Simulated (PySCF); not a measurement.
What different calculations give for CH3Mg (SMILES [CH3][Mg], multiplicity 2)

**Molecular properties.** Dipole moment: 0.88 D (B3LYP/def2-TZVPD, PySCF) [1]. Dipole moment: 0.69 D (PBE/def2-TZVPD, PySCF) [1]. Dipole moment: 0.65 D (ωB97X/def2-TZVPD, PySCF) [1]. Mean static polarisability: 79.4 bohr³ (B3LYP/def2-TZVPD, PySCF) [1]. Mean static polarisability: 82.6 bohr³ (PBE/def2-TZVPD, PySCF) [1]. Mean static polarisability: 80.6 bohr³ (ωB97X/def2-TZVPD, PySCF) [1].

[1] gas phase, geometry r2SCAN-D4/def2-TZVP.

Read each number with its level of theory.
